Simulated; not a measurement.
Input file for the program:

Input:
```yaml
crystal:
  lattice:
    - [0.0, 2.0210677828, 2.0210677828]
    - [2.0210677828, 0.0, 2.0210677828]
    - [2.0210677828, 2.0210677828, 0.0]
  atoms:
    - { symbol: V, position: [0.0, 0.0, 0.0] }
    - { symbol: N, position: [0.5, 0.5, 0.5] }
kpoints:
  mp_grid: { grid: [17, 17, 17] }
  band_path:
    path:
      - [[0.0, 0.0, 0.0], [0.5, 0.0, 0.5], [0.625, 0.25, 0.625]]  # Γ-X-U
      - [[0.375, 0.375, 0.75], [0.0, 0.0, 0.0], [0.5, 0.5, 0.5], [0.5, 0.25, 0.75], [0.5, 0.0, 0.5]]  # K-Γ-L-W-X
    npoints: 18
basis: { xc_grid: 2 }
hamiltonian:
  xc: lda
  pseudopotentials: { kind: paw }
scf:
  n_extra_bands: 8
  convergence: { dr2_threshold: 0.0000000001 }
  occupations: { method: gaussian, width: 0.05 }
checkpoint: { write: metal.run }
output:
  forces: true
  stress: true
  eigenvalues: true
  cutoff_correction: 700 eV
  dos:
    e_range: [-15.0, 12.0]
    de: 0.05
    nscf_kmesh: { grid: [26, 26, 26] }
    projected: { site_lists: { cell: [N, V] } }
```

Output (shortened):

```
Pseudopotential: V, paw, valence charge 13
Pseudopotential: N, paw, valence charge 5
Functional definition: SPW92
Crystal: 2 atoms, lattice volume = 16.511 Å³
Basis set: ecut = 420 eV, 331 PW (Γ), exchange–correlation on 40×40×40 points (8 copies of the dense FFT grid, shifted against one another)
Bands: 17, of which v1, the nominal top of the filled ones, is band 9 counted from 1 (8 counted from 0)
Symmetry: 48 space group operations
Space group: Fm-3m (ITA 225), of the structure as read, at distance tolerance 2.5e-5 Å
k-points: 165 of 4913
SCF iter   1: F=—  HF=-3236.795870 eV  |F-HF|=—  |Δ(HF+E_count)|=         —  Δρ=1.29e-2  dr2=2.56e-2  ethr=1.77e-3  ⟨swp⟩=4.6  Hψ=12205  notcnv=0
preconditioner: auto → none
SCF iter   2: F=—  HF=-3236.792335 eV  |F-HF|=—  |Δ(HF+E_count)|=   3.54e-3  Δρ=8.92e-3  dr2=1.40e-2  ethr=1.42e-4  ⟨swp⟩=2.0  Hψ=4771  notcnv=0  defer=374
SCF iter   3: F=—  HF=-3236.789483 eV  |F-HF|=—  |Δ(HF+E_count)|=   2.85e-3  Δρ=1.40e-3  dr2=3.74e-4  ethr=7.79e-5  ⟨swp⟩=2.1  Hψ=2723  notcnv=0  defer=374
SCF iter   4: F=—  HF=-3236.789415 eV  |F-HF|=—  |Δ(HF+E_count)|=   6.80e-5  Δρ=1.51e-4  dr2=2.68e-6  ethr=2.08e-6  ⟨swp⟩=1.9  Hψ=2670  notcnv=0  defer=374
SCF iter   5: F=—  HF=-3236.789413 eV  |F-HF|=—  |Δ(HF+E_count)|=   1.94e-6  Δρ=1.31e-5  dr2=2.14e-8  ethr=1.49e-8  ⟨swp⟩=2.1  Hψ=2632  notcnv=0  defer=374
SCF iter   6: F=—  HF=-3236.789413 eV  |F-HF|=—  |Δ(HF+E_count)|=   4.64e-7  Δρ=1.24e-6  dr2=1.08e-10  ethr=1.19e-10  ⟨swp⟩=2.4  Hψ=3402  notcnv=0  defer=374
SCF iter   7: F=-3236.789413 eV  HF=-3236.789413 eV  |F-HF|=9.09e-13  |Δ(HF+E_count)|=  1.73e-11  Δρ=1.02e-7  dr2=8.66e-13  ethr=1.00e-12  ⟨swp⟩=7.0  Hψ=10934  notcnv=0
SCF 1 converged in 7 iterations: F = -3236.789413 eV  dr2 = 8.66e-13
NSCF: frozen V_eff on 110 k-points
NSCF: frozen V_eff on 511 k-points
SCF converged after 7 iterations
Free energy (F): -3236.789413 eV
Harris-Foulkes:  -3236.789413 eV  (|F-HF|=9.09e-13)
Internal energy: -3236.786877 eV  (E = F + TS)
E sigma→0 (E₀):  -3236.788145 eV
Entropy (-TS):   -0.002536 eV (-1.268 meV/atom)
Estimated correction to a cutoff of 700 eV: -0.007932 eV
Fermi energy:    19.380730 eV
--- Per-component energies (eV) ---
  E_band       = -85.609786
  E_kinetic    = 472.301800
  E_local      = -913.595770  (includes V_loc(G=0)·N_el)
  E_nonlocal   = 4.746522
  E_hartree    = 406.482254
  E_xc         = -191.024108
  E_vxc        = -243.808940  (∫ρ·V_xc dr)
  E_paw        = -1179.485422  (= ΣΔE_a)
  E_vpaw       = -218.218280  (= ΣTr[D̂ρ^β])
  E_aug_tail   = 0.000337  (compensation charges beyond the density's cutoff)
  E_ewald      = -1836.638684
  E_core_change = 0.426194  (= ΣΔE_core)
  E_smearing   = -0.002536  (= −TS)
  E_closure    =  0.000000  (closes the sum)
  Σ components = -3236.789413   (vs F -3236.789413, Δ=0.00e0)
  [band-id]    e_kinetic+e_local+e_nonlocal+2·e_hartree+e_vxc+e_vpaw+e_augmentation_tail = -85.609821   (vs E_band -85.609786, Δ=-3.50e-5)
--- Forces (eV/Å), atoms counted from 1 ---
  atom   1  V      0.00000000     0.00000000     0.00000000
  atom   2  N      0.00000000     0.00000000     0.00000000
  max |Σ_I F_I| component: 0.0 eV/Å
--- Stress (GPa, compression-positive) ---
       -0.027209       0.000000       0.000000
        0.000000      -0.027209       0.000000
        0.000000       0.000000      -0.027209
  P = ⅓ Tr σ = -0.0272 GPa (-0.272 kbar)
--- Band table (eV; the first three rows and the last of 165) ---
  k-point 0: bands = ["-45.3924", "-19.3087", "-19.3087", "-19.3087", "1.1999", "17.0767", "17.0767", "17.0767", "17.7027", "17.7027", "17.7027", "18.8417", "18.8417", "26.1620", "33.5702", "39.8721", "39.8721"]
  k-point 1: bands = ["-45.3890", "-19.3310", "-19.3106", "-19.3106", "1.2786", "16.4802", "16.5900", "16.5900", "17.8423", "17.8423", "18.1032", "19.3064", "19.3064", "26.3389", "33.5800", "39.7915", "39.7915"]
  k-point 2: bands = ["-45.3793", "-19.3945", "-19.3161", "-19.3161", "1.5091", "15.5001", "15.7997", "15.7997", "18.0606", "18.0606", "18.5593", "20.2211", "20.2211", "26.8016", "33.5231", "39.4992", "39.4992"]
  k-point 164: bands = ["-45.2593", "-19.7029", "-19.6649", "-19.5240", "3.6081", "12.6797", "12.9762", "13.2089", "19.3466", "19.7211", "20.7649", "21.8816", "22.5634", "31.9251", "32.1425", "33.2420", "37.2305"]
```

Cost: very roughly 7 core-seconds on shared cores.

The cell was relaxed with LDA under the symmetry of its start; of distortions, only those at the zone centre were tested. The run is not spin-polarised.

Potentials: the later of the program's two PAW sets.

The program is a plane-wave DFT code.
